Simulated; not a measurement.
Reading a calculation: AcN in the NiAs-type structure

Level of theory: DFT, PBE, scalar-relativistic, no spin polarisation; plane waves to 600 eV with PAW datasets, 10×10×6 k-mesh, Gaussian smearing of 0.05 eV. The datasets are the program's generated set soft_2.

The start was a prototype's sites filled with these elements, not a measured cell.

The relaxed structure (symmetry read at 0.01 Å). It takes space group P6_3/mmc (No. 194, hexagonal). Conventional cell: a = 3.798 Å, b = 3.798 Å, c = 6.673 Å, α = 90.00°, β = 90.00°, γ = 120.00°. Ac (site symmetry -3m) has 6 N at 2.76 Å as nearest neighbours. N (site symmetry -6m2) is surrounded by 6 Ac at 2.76 Å. (Neighbours are counted to 15 % beyond the shortest distance.)

Should it be a metal or an insulator?

Formal charges Ac³⁺, N³⁻ balance and leave closed shells on every ion, yet the run finds no gap: the anions' valence bands overlap the cations' empty bands. Semilocal functionals make gaps too small, by up to about 1 eV in such compounds, so the real crystal may have a narrow gap or be a semimetal.

How ionic is it?

Bader charges against formal ones: Ac +1.83 (+3), N −1.83 (−3). The cations give up 61 % of the formal charge; Bader charges stay under formal ones because the anions' density reaches into the cations' basins, the more so the higher the formal charge and the softer the anion.

How stiff is it, in energy terms?

B0·V0 = 95.9 GPa × 20.85 Å³ = 12.48 eV/atom sets the scale: near the minimum ΔE ≈ ½ B0 V0 x², with x = V/V0 − 1, and a pressure of 1.0 GPa squeezes the volume by about 1 %. At the ends of the curve: x = −5.5 % predicts 18.9 meV/atom and the run gives 20.8; x = +10.0 % predicts 62.4 meV/atom and the run gives 53.1. The lopsidedness is anharmonic: atoms resist being pushed together more than being pulled apart.

All results together:

| Quantity | Value |
| --- | --- |
| Volume | 20.85 Å³/atom |
| Band gap | zero (semimetal) |
| Density of states at the Fermi level | about 0.02 states/(eV·atom) (so small a value isn't resolved on this mesh) |
| Bader charges | Ac 1.83; N -1.83 e |
| f electrons (orthogonalised atomic orbitals) | Ac 0.61 |
| Formation energy from the elements (0 K, uncorrected) | -0.81 eV/atom |
| Bulk modulus (Birch–Murnaghan) | 96 GPa |
| Pressure derivative B0′ | 4.1 |

For elements this heavy, spin–orbit coupling would shift levels and gaps; it isn't included here.

Wall times with 4 atoms in the input, where recorded: PBE fixed-volume relaxation (7 runs), 26 to 75 s each; PBE single point, 54 s. They ran on 2 threads (processor not recorded). Each time covers all that its run computed. The program was a development build.
